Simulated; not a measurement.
## A vibration from a frozen displacement in KNaICl

These are results of DFT PBEsol, scalar-relativistic, plane waves, PAW, not measurements. The runs took a 420 eV cutoff, a Γ-centred 6×6×4 mesh and Gaussian smearing (0.05 eV). Spin–orbit coupling is left out, which matters for the heavy elements here. No spin polarisation. Energies are free energies at this smearing, counted from the undisturbed cell; pressure is positive in compression.

The starting cell (relaxed at this level; it needn't be the usual structure):

```
CELL_PARAMETERS angstrom
4.42597 0.00000 0.00000
0.00000 4.42597 0.00000
0.00000 0.00000 6.68441
ATOMIC_POSITIONS crystal
K 0.50000 0.50000 0.50000
Na 0.00000 0.00000 0.00000
I 0.50000 0.50000 0.00000
Cl 0.00000 0.00000 0.50000
```

Atom 4 (Cl) is moved by x along the Cartesian unit vector (0.000, 1.000, 0.000); the cell and all other atoms stay fixed. The cell's volume is 130.94 Å³; the moved atoms weigh 35.450 u together and the others 188.993 u. Some rows repeat others by symmetry and weren't run.

```
  x (Å)  ΔE (meV/cell) total force on the moved atoms along the move (eV/Å) pressure (GPa)
-0.6000         296.21                                                1.0800          1.3821
-0.5000         199.61                                                0.8556          0.9550
-0.4000         124.37                                                0.6527          0.6081
-0.3000          68.41                                                0.4696          0.3401
-0.2000          29.90                                                0.3031          0.1497
-0.1000           7.40                                                0.1484          0.0360
 0.0000           0.00                                                0.0000         -0.0017
 0.1000           7.40                                               -0.1484          0.0360
 0.2000          29.90                                               -0.3031          0.1497
 0.3000          68.41                                               -0.4696          0.3401
 0.4000         124.37                                               -0.6527          0.6081
 0.5000         199.61                                               -0.8556          0.9550
 0.6000         296.21                                               -1.0800          1.3821
```

**Question.** What frequency belongs to this motion?

**Answer.** The force constant is k = −dF/dx = 1.484 eV/Å², from the parabola through x = -0.1000, 0 and 0.1000. In every cell the moved atoms swing against the rest, so the mass is μ = m₁m₂/(m₁ + m₂) = 29.851 u, and ν̃ = 521.5 cm⁻¹ × √(|k|/μ) = 116 cm⁻¹. The pattern needn't be a normal mode: ν̃² is then a weighted mean of the squared nonzero frequencies at the zone centre of this cell, taken without macroscopic field, so it lies between the lowest and the highest of them.

**Question.** How far does the harmonic law reach?

**Answer.** At x = -0.600 Å, kx²/2 = 267.12 meV against the computed 296.21 meV (+10.9 %): the well stiffens in this direction at large amplitude.

**Question.** The pressure changes with x². What does that say about the frequency under compression?

**Answer.** With E = k(V)x²/2, k ∝ V^(−2γ) and x scaling with the cell as V^(1/3), P − P0 = −∂E/∂V = (2γ − 2/3) ΔE/V. At x = 0.2000 Å, V(P − P0) = 130.94 × 0.15149 / 160.2 eV = 123.81 meV and ΔE = 29.90 meV, so γ = 1/3 + V(P − P0)/(2ΔE) = 2.40. This is the Grüneisen parameter of the motion under uniform scaling of the cell: shrinking the cell evenly by 1 % in volume raises the frequency by about 2.40 %.

Cost: 7 runs of about 1.5 core-minutes in all, on Arm Neoverse V1 (shared hosts).